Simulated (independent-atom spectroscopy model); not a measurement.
# X-ray reflectivity of InP / TaN / LiNbO₃ / Si₃N₄ / SiC

Simulated: specular X-ray reflectivity by Parratt recursion with Névot-Croce roughness and Henke factors; no beam divergence or background; θ is the grazing angle of incidence, not 2θ. Photon energy 6930.3 eV; layers from the top.

| layer | density (g/cm³) | thickness (nm) | roughness of its top (nm) |
| --- | --- | --- | --- |
| InP | 4.25 | 4.84 | 0.98 |
| TaN | 13.92 | 14.8 | 0.48 |
| LiNbO₃ | 4.29 | 2.71 | 0.13 |
| Si₃N₄ | 2.92 | 30.7 | 0.49 |
| SiC | 3.21 | substrate | 1 |

```csv
θ (°),log₁₀ R
0.07,-0.02
0.09,-0.02
0.11,-0.03
0.13,-0.03
0.15,-0.04
0.17,-0.04
0.19,-0.05
0.21,-0.05
0.23,-0.06
0.25,-0.07
0.27,-0.07
0.29,-0.08
0.31,-0.09
0.33,-0.10
0.35,-0.11
0.37,-0.12
0.39,-0.14
0.41,-0.16
0.43,-0.17
0.45,-0.20
0.47,-0.23
0.49,-0.26
0.51,-0.31
0.53,-0.38
0.55,-0.49
0.57,-0.64
0.59,-0.87
0.61,-1.22
0.63,-1.76
0.65,-2.36
0.67,-2.12
0.69,-1.79
0.71,-1.61
0.73,-1.51
0.75,-1.49
0.77,-1.52
0.79,-1.61
0.81,-1.74
0.83,-1.92
0.85,-2.18
```

The reflectivity stays below one half from 0.51° on. Away from its ends the grid shows 1 minimum deeper than 0.02 in log₁₀ R, and log₁₀ R is -2.2 at 0.85°.
